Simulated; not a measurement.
# Calculated quadrupolar parameters for SiMo3 at a changed volume

The cell is an entry of the Crystallography Open Database (COD), relaxed with PBE at fixed cell and then changed (volume scaled by 1.06, ions relaxed).

Space group Pm-3n (No. 223); a = 4.9890 Å.

| site | Wyckoff | site symmetry | x | y | z |
| --- | --- | --- | --- | --- | --- |
| Si | 2a | m-3. | 0.0000 | 0.0000 | 0.0000 |
| Mo | 6c | -4m.2 | 0.2500 | 0.0000 | 0.5000 |

One atom of each set is listed.

Level of theory: DFT, PBE, plane waves and PAW, scalar-relativistic, 420 eV cutoff, Γ-centred 10×10×10 k-points, Fermi–Dirac smearing 0.05 eV.

V_zz is the principal component of the electric field gradient with the largest magnitude, η = (V_xx − V_yy)/V_zz and C_Q = eQV_zz/h. ν_Q = 3|C_Q|/[2I(2I − 1)].

97Mo: I = 5/2, Q = 255.0 mb. Quadrupole moments are those of Pyykkö's year-2017 table.

Problem. Which values are expected at the nuclei?

Solution. 

```csv
site,atoms,first shell,C_Q (MHz),η,ν_Q (MHz)
Mo,6,"10 Mo at 2.49–3.06 Å, 4 Si at 2.79 Å",11.5,0.00,1.72
```

An axis of threefold or higher order runs through Mo, so V_zz lies along it and η is zero.

Si has no stable isotope with a ground-state quadrupole moment in the table, so these sites are left out.

With no gap above 0.1 eV, as in a metal, the gradients can converge slowly in k. Without spin–orbit coupling (the program notes it for Mo) the gradients can shift by some per cent, and by up to a factor of two, as the program warns. At this changed cell the PBE pressure is -11 GPa.

The relaxation (1 step) took 16 s of wall time (15 s of CPU time) and 0.66 GiB at its peak, on 1 thread of Intel Xeon 6975P-C (Granite Rapids) (x86_64; 16 cores open to the job, memory cap 3.0 GiB, no GPU), a shared host with a load of 0.5 a core.
